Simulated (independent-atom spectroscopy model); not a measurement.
Simulated: specular X-ray reflectivity by Parratt recursion with Névot-Croce roughness and Henke factors; no beam divergence or background; θ is the grazing angle of incidence, not 2θ. Photon energy 10000 eV (λ = 1.2398 Å).

Task: A film of Ru lies on MgO (density 3.58 g/cm³, roughness 0.14 nm). What thickness, density and surface roughness give this curve?

```
θ (°)  log₁₀ R
 0.07    -0.01
 0.09    -0.01
 0.11    -0.01
 0.13    -0.02
 0.15    -0.02
 0.17    -0.02
 0.19    -0.03
 0.21    -0.03
 0.23    -0.04
 0.25    -0.04
 0.27    -0.05
 0.29    -0.06
 0.31    -0.08
 0.33    -0.11
 0.35    -0.20
 0.37    -0.47
 0.39    -0.80
 0.41    -0.94
 0.43    -1.07
 0.45    -1.18
 0.47    -1.49
 0.49    -1.26
 0.51    -1.88
 0.53    -1.53
 0.55    -1.59
 0.57    -2.23
 0.59    -1.70
 0.61    -1.85
 0.63    -2.48
 0.65    -1.90
 0.67    -2.01
 0.69    -2.73
 0.71    -2.13
 0.73    -2.12
 0.75    -2.84
 0.77    -2.42
 0.79    -2.22
 0.81    -2.75
 0.83    -2.81
 0.85    -2.36
 0.87    -2.63
 0.89    -3.29
 0.91    -2.59
 0.93    -2.59
 0.95    -3.33
 0.97    -2.94
 0.99    -2.64
 1.01    -3.04
 1.03    -3.49
 1.05    -2.82
```

Result: The curve was made with thickness 48.1 nm, density 10.73 g/cm³ and roughness 0.24 nm. In a fit the fringe spacing fixes the thickness, the fringe contrast, and the critical angle where the film's is the higher one, the density, and the decay at high angle the roughness. Three successive clear minima on this grid, from 0.89° to 1.03°, give λ/(2Δsin θ) ≈ 51 nm without a refraction correction.
